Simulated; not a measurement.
# The Sm–F system

Theory: DFT PBE, scalar-relativistic, plane waves, PAW, and for the lanthanide a 4f-in-core norm-conserving potential. Settings: cutoff 690 eV, Γ-centred meshes spaced at most about 0.3 Å⁻¹, and about 0.25 Å⁻¹ or finer for metals (2π included), Gaussian smearing. No spin polarisation.

Formation energies are uncorrected and refer to the elements' standard structures at the same level (F₂ as a molecule).

All energies are static (0 K, no zero-point motion). Kohn–Sham gaps at this level usually fall short of measured ones. In Sm2F P-4m2, Sm3F2 P4mm an odd number of valence electrons (the lanthanide is held trivalent, its 4f shell in the core) allows no gap without spin; another valence of the lanthanide, a larger cell or a magnetic state could open one.

Database cells and invented structures were relaxed alike (other known phases may be missing); the table has the lowest at each composition.

```
phase  lowest structure                            reached from  V (Å³/atom)  ΔE_f (eV/atom)  above hull (eV/atom)  gap on mesh (eV)
 Sm2F   P-4m2 (No. 115)  HoSb2 type (C222), changed on relaxing         27.2          -1.577                 0.249              0.00
Sm3F2     P4mm (No. 99)                      Cu3Te2 type (P4mm)         29.1          -1.488                 0.703              0.00
  SmF  P6/mmm (No. 191)                             random cell         27.4          -2.349                 0.390              0.00
 SmF3     Pnma (No. 62)              a cell as deposited in COD         13.1          -4.108                 0.000              7.78
```

On the hull of the phases computed: SmF3.

Sm2F in this cell would release 249 meV/atom by parting into 55.6 % Sm + 44.4 % SmF3 (shares of atoms). SmF in this cell would release 0.39 eV/atom by parting into 33.3 % Sm + 66.7 % SmF3 (shares of atoms). Sm3F2 in this cell would release 0.70 eV/atom by parting into 46.7 % Sm + 53.3 % SmF3 (shares of atoms). Some types were kept out of the candidates beforehand, so the set may lack a known form.

The lanthanide is trivalent by construction, without f bands, f moments or other valences. The reference runs of the other elements, and any phases without the lanthanide, used 420 eV, which shifts energies against them by under 10 meV/atom. The lanthanide's reference is the lowest of its hcp, dhcp and fcc cells.
